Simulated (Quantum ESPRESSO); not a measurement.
**Band energies of GeS2**

```
GeS2
1.0
    3.48827     0.00000     0.00000
    0.00000     3.48827     0.00000
    0.00000     0.00000    10.82600
S Ge
4 2
Cartesian
  0.00000   1.74414   9.40224
  0.00000   1.74414   3.98923
  1.74414   0.00000   6.83677
  1.74414   0.00000   1.42377
  0.00000   0.00000   5.41300
  1.74414   1.74414   0.00000
```

PBE (stringent potentials; pw.x of Quantum ESPRESSO, ONCV potentials, no spin-orbit coupling); path ΓXMΓZRAZ,XR,MA; energies in eV from the valence-band maximum.

```
k (1/Å)  point  band 30  band 31  band 32  band 33  band 34  band 35  band 36  band 37
-------  -----  -------  -------  -------  -------  -------  -------  -------  -------
0.00         Γ    -1.05    -0.73    -0.73    -0.18    -0.18     1.04     1.83     2.16
0.23              -1.40    -0.96    -0.74    -0.66    -0.15     1.51     2.04     2.88
0.68              -2.62    -1.73    -1.53    -0.23     0.00     1.68     1.81     4.19
0.90         X    -2.59    -1.63    -1.63    -0.05    -0.05     1.61     1.61     4.42
1.26              -3.25    -1.83    -1.83    -0.95    -0.95     2.44     2.44     3.98
1.62              -3.19    -2.73    -2.73    -1.74    -1.74     1.92     1.92     2.77
1.80         M    -3.16    -2.98    -2.98    -1.83    -1.83     1.83     1.83     2.49
2.17              -2.94    -2.64    -2.02    -1.79    -1.21     1.85     2.56     3.31
2.53              -2.20    -1.70    -1.34    -1.18    -0.61     2.47     3.27     4.26
2.71              -1.70    -1.09    -1.03    -0.98    -0.45     2.52     2.68     3.44
3.07         Γ    -1.05    -0.73    -0.73    -0.18    -0.18     1.04     1.83     2.16
3.07         Z    -2.07    -0.63    -0.63    -0.28    -0.28     1.72     1.72     2.03
3.25              -1.93    -0.95    -0.60    -0.40    -0.25     1.67     1.97     2.53
3.44              -1.97    -1.57    -0.63    -0.50    -0.16     1.49     2.11     3.71
3.80              -2.47    -2.37    -1.54    -0.18     0.00     1.51     2.12     4.09
3.98         R    -2.59    -2.08    -2.08    -0.05    -0.05     1.82     1.82     4.41
4.28              -2.92    -1.99    -1.99    -0.70    -0.70     2.39     2.39     3.95
4.58              -3.13    -2.43    -2.43    -1.54    -1.54     1.98     1.98     3.42
4.73              -3.27    -2.75    -2.75    -1.81    -1.81     1.94     1.94     3.24
4.88         A    -3.34    -2.92    -2.92    -1.93    -1.93     1.98     1.98     3.17
5.02              -3.33    -2.76    -2.76    -1.82    -1.82     1.95     1.95     3.28
5.30              -3.14    -2.13    -2.13    -1.37    -1.37     2.25     2.25     3.92
5.44              -2.93    -1.84    -1.84    -1.12    -1.12     2.65     2.65     4.16
5.73              -2.37    -1.27    -1.27    -0.58    -0.58     2.73     2.73     4.05
6.01              -2.06    -0.73    -0.73    -0.31    -0.31     1.90     1.90     2.30
6.15         Z    -2.07    -0.63    -0.63    -0.28    -0.28     1.72     1.72     2.03
6.15         X    -2.59    -1.63    -1.63    -0.05    -0.05     1.61     1.61     4.42
6.44         R    -2.59    -2.08    -2.08    -0.05    -0.05     1.82     1.82     4.41
6.44         M    -3.16    -2.98    -2.98    -1.83    -1.83     1.83     1.83     2.49
6.73         A    -3.34    -2.92    -2.92    -1.93    -1.93     1.98     1.98     3.17
```

The PBE gap is indirect, 1.04 eV, from 80 % of the way from Z to R to Γ; the smallest direct gap is 1.23 eV.

Spin-orbit splittings are left out.

Geometry relaxed with PBE+D3(BJ).

The structure is a Materials Project entry; no match was found in the copy of COD used, and its stability was not checked.
